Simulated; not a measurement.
Si in space group P6_3/mmc (No. 194; Si on 4f) at seven volumes, PBE+D3(BJ) (plane waves, PAW), shape and atoms relaxed at each. One row is withheld.

```tsv
V (Å³/atom)	P (GPa)	gap on the k-mesh (eV)
18.114	10.71	0.16
18.711	6.55	0.25
19.309	3.00	0.32
19.906	0.00	0.39
20.503	-2.52	0.46
21.100	?	?
21.697	-6.21	0.57
```

Problem. Fit the shown pressures and predict the withheld one.

Solution. P = (3/2)B₀(x^(7/2) − x^(5/2))[1 + (3/4)(B′ − 4)(x − 1)] with x = (V₀/V)^(2/3). Least squares on the six rows gives V₀ = 19.909 Å³/atom, B₀ = 89.8 GPa, B′ = 4.98. At V = 21.100, x = 0.9620 and P = -4.52 GPa. The run itself gave -4.58 GPa.

Problem. Do the same for the gap.

Solution. A parabola in y = ln(V/V₀) gives E_g = 0.39 + (2.2)y + (-2)y² eV; at y = 0.0581 that is 0.52 eV. The run gave 0.52 eV.

The first step of the workflow began from a Materials Project structure, measured or hypothetical; the Crystallography Open Database copy checked does not list it. It is not the phase usual at ambient conditions (space group No. 227). The cell was relaxed with PBE+D3(BJ) under the symmetry of its start; its stability against distortions is not shown here.

Potentials: the later of the program's two PAW sets.
